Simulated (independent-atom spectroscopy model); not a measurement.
X-ray reflectivity of Sc / PbS / HfO₂ / MgO

Calculated: specular X-ray reflectivity by Parratt recursion with Névot-Croce roughness and Henke factors; no beam divergence or background; θ is the grazing angle of incidence, not 2θ. Photon energy 8047.8 eV; layers from the top.

| layer | density (g/cm³) | thickness (nm) | roughness of its top (nm) |
| --- | --- | --- | --- |
| Sc | 2.65 | 6.09 | 0.17 |
| PbS | 7.49 | 20.6 | 0.57 |
| HfO₂ | 8.8 | 11 | 0.13 |
| MgO | 3.58 | substrate | 0.94 |

(θ (°), log₁₀ R): (0.080, -0.02), (0.110, -0.03), (0.140, -0.04), (0.170, -0.05), (0.200, -0.07), (0.230, -0.08), (0.260, -0.11), (0.290, -0.16), (0.320, -0.25), (0.350, -0.51), (0.380, -1.48), (0.410, -1.18), (0.440, -1.82), (0.470, -3.26), (0.500, -2.03), (0.530, -2.04), (0.560, -2.56), (0.590, -2.19), (0.620, -2.05), (0.650, -2.51), (0.680, -2.66), (0.710, -2.16), (0.740, -2.18), (0.770, -2.65), (0.800, -2.99), (0.830, -2.65), (0.860, -2.71), (0.890, -3.07), (0.920, -3.18), (0.950, -3.14), (0.980, -3.51), (1.010, -4.82), (1.040, -3.92), (1.070, -3.74), (1.100, -4.06), (1.130, -4.20), (1.160, -4.07), (1.190, -4.35), (1.220, -4.66), (1.250, -4.19)

The reflectivity stays below one half from 0.35° on. Away from its ends the grid shows 9 minima deeper than 0.02 in log₁₀ R, and log₁₀ R is -4.2 at 1.25°. Above the critical angle this step would barely resolve the fastest fringes.
